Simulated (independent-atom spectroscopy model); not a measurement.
## Neutron scattering length density of BaIrO₃

Material: BaIrO₃, density 9.091 g/cm³ (from a cell in the Crystallography Open Database). Calculated from tabulated bound coherent scattering lengths (real part) and cross sections, with absorption scaled as 1/v; nuclear scattering only. The compound holds a resonant absorber, so the scattering length and the 1/v rule are uncertain.

Wavelength 2.36 Å.

* Scattering length density: 4.80 × 10⁻⁶ Å⁻²
* Absorption coefficient: 8.11 cm⁻¹
* Incoherent coefficient: 0.00218 cm⁻¹
* N × coherent cross section (no crystal structure): 0.435 cm⁻¹
* 1/e length, absorption and incoherent: 1.23 mm
* X-ray scattering length density at Cu Kα (rₑNΣf₁, Henke): 62.0 × 10⁻⁶ Å⁻²
